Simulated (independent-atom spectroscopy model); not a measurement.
Model calculation of the refractive index n = 1 − δ + i β from Henke atomic scattering factors, independent atoms; the tables cover 30 eV to 30 keV.

The intended calculation: ErFeRu, density 10.661 g/cm³, photon energy 17479.3 eV.

Task: The run returned δ = 6.122e-03 and β = 3.022e-04. What was wrong with the input?

Result: The density was typed in kg/m³, 1000 times too large, and δ and β scale with it. The sound input gives δ = 6.122e-06 and β = 3.022e-07. The typed input was:

```yaml
formula: ErFeRu
density: 10661   # g/cm3
photon_energy: 17479.3   # eV
```
